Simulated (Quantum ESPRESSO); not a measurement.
**Quadrupole interaction in Mg(AlC)2**

```
Al2MgC2
1.0
    3.39065     0.00000     0.00000
   -1.69532     2.93639     0.00000
    0.00000     0.00000     5.82372
Mg Al C
1 2 2
Direct
  0.00000   0.00000   0.00000
  0.66667   0.33333   0.35001
  0.33333   0.66667   0.64999
  0.33333   0.66667   0.27008
  0.66667   0.33333   0.72992
```
Geometry: a computed entry of the Materials Project; it was not checked against measured cells. It is Mg(AlC)2 in P-3m1; whether this form has been observed was not checked. Stability against distortions was not tested.

Computed: field gradients by the PAW reconstruction of the field gradient on a scalar-relativistic PBE ground state (a modified build of Quantum ESPRESSO, JTH datasets), 20 Ha, k-mesh 8×8×4 through Γ.

```tsv
site	site symmetry	Vzz (10²¹ V/m²)	η_Q	∣C_Q∣ (MHz)
Mg (atom 1)	-3m	-0.31	0.00	1.48 (²⁵Mg)
Al (atoms 2, 3)	3m	2.37	0.00	8.39 (²⁷Al)
C (atoms 4, 5)	3m	0.97	0.00	–
```

Quadrupole moments taken as inputs (sizes, barn, from the tables of PySCF and pymatgen): ²⁵Mg 0.199, ²⁷Al 0.1466.

Principal values are ordered |Vxx| ≤ |Vyy| ≤ |Vzz|, η = (Vxx − Vyy)/Vzz, and C_Q = eQVzz/h is given by its size. Cores are frozen. Against all-electron runs on small test molecules, this scheme's |Vzz| missed by −7 % on Al, +9 % on C. Mg had no test against all-electron runs. Static lattice: thermal averaging is not included.
